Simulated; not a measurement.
MgO in space group P6_3/mmc (No. 194; Mg on 2c, O on 2d) under volume change, the unnamed program at the HSE06 level (PAW), shape and atoms relaxed at each volume.

```csv
V (Å³/atom),E − E(relaxed) (meV/atom),P (GPa),gap on the k-mesh (eV)
10.010,44.7,15.67,5.60
10.341,18.8,9.62,5.41
10.671,4.4,4.44,5.22
11.001,0.0,-0.02,5.05
11.331,4.1,-3.84,4.88
11.661,15.5,-7.14,4.73
11.991,33.2,-9.96,4.58
```

What does a third-order Birch–Murnaghan fit give for V₀, B₀ and B′?

V₀ = 11.00 Å³/atom, B₀ = 137 GPa, B′ = 4.0.

How does the gap respond to pressure near equilibrium?

dE_g/d ln V ≈ -5.7 eV, so dE_g/dP = −(dE_g/d ln V)/B₀ ≈ 41 meV/GPa (for the gap sampled on this mesh).

The workflow started from a Materials Project entry (that database holds measured and hypothetical structures alike); the Crystallography Open Database copy checked does not list it. It is not the phase usual at ambient conditions (space group No. 225). The HSE06 relaxation kept the symmetry of its start; whether a distortion lowers the energy is not shown.

Potentials: the earlier of the program's two PAW sets. The files were generated under PBE; for other functionals the program regenerates the frozen cores, and for LDA and PBEsol the local potential too.
